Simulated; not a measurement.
# Relaxation: BiSb

The command:

```bash
dft run input.yaml --threads 2 --pin off --max-ram 3584MiB --backend cpu --events-out ev --progress --plain --runs-dir out
```

Input:

```yaml
crystal:
  lattice:
    - [3.927379, 0.0, 0.0]
    - [0.0, 3.927379, 0.0]
    - [0.0, 0.0, 3.927379]
  atoms:
    - { symbol: Bi, position: [0.0, 0.0, 0.0] }
    - { symbol: Sb, position: [0.5, 0.5, 0.5] }
  symmetry: { tolerance: 0.0003 }
kpoints:
  mp_grid: { grid: [9, 9, 9], shift: [0, 0, 0] }
magnetization:
  spin_polarized: false
scf:
  occupations: { method: fermi_dirac, width: 0.0375 }
  lower_state_search: "off"
hamiltonian:
  pseudopotentials: { kind: paw }
  xc: r2scan
basis:
  ecutwfc: 500
  fft_grid_basis: typed
relax:
  max_steps: 80
  cell: { p_target: 0.0 }
  f_tol: 0.03
output:
  forces: true
  stress: true
  eigenvalues: true
  bader: true
  populations: true
  elf: true
  write_potential: true
  volumetric_format: npy
  dos:
    e_range: [-12, 8]
    de: 0.05
    projected: { site_lists: { Bi: [Bi], Sb: [Sb] } }
checkpoint:
  read: saved_state
```

Origin of the cell: a known structure type with other elements, at an estimated volume, so it need not be a known compound.

The saved state is a converged single point of the same cell.

Steps («new basis» is an SCF on plane waves selected anew at the same cell):

| step | ΔF (meV/atom) | max force component (eV/Å) | P (GPa) | volume (Å³) | SCF iterations | step was |
| --- | --- | --- | --- | --- | --- | --- |
| 1 | 0.0 | 0.000 | -2.28 | 60.58 | 5 | accepted |
| 2 | -8.0 | 0.000 | 0.90 | 57.28 | 10 | accepted |
| 3 | -9.1 | 0.000 | -0.06 | 58.18 | 11 | accepted |
| 4 | -9.1 | 0.000 | 0.00 | 58.13 | 8 | accepted |
| 5 | -9.0 | 0.000 | -0.01 | 58.13 | 4 | new basis |

The starting structure.

Space group Pm-3m (No. 221); the run's cell has a = 3.927 Å, b = 3.927 Å, c = 3.927 Å, α = 90.00°, β = 90.00°, γ = 90.00°. Shortest distances: Bi–Sb 3.40 Å.

The relaxed structure.

Space group Pm-3m (No. 221); the run's cell has a = 3.874 Å, b = 3.874 Å, c = 3.874 Å, α = 90.00°, β = 90.00°, γ = 90.00°. Shortest distances: Bi–Sb 3.35 Å.

```
CELL_PARAMETERS angstrom
3.87379 0.00000 0.00000
0.00000 3.87379 0.00000
0.00000 0.00000 3.87379
ATOMIC_POSITIONS crystal
Bi 0.00000 0.00000 0.00000
Sb 0.50000 0.50000 0.50000
```

```yaml
Free_energy_lowered_by: 9.0 meV/atom
Volume_change: -4.04 %
Final_pressure: -0.01 GPa
Relaxation_steps_listed: 5
```

Caveats: no spin-orbit coupling, though heavy elements are present; the electronic state may be unstable; the relaxation held the start's symmetry, so the end may be a saddle point; the program can leave such a cell on a higher state.

The run took 27 s on 2 threads of Arm Neoverse V1 (shared host), peak memory 0.5 GiB, from a saved density.
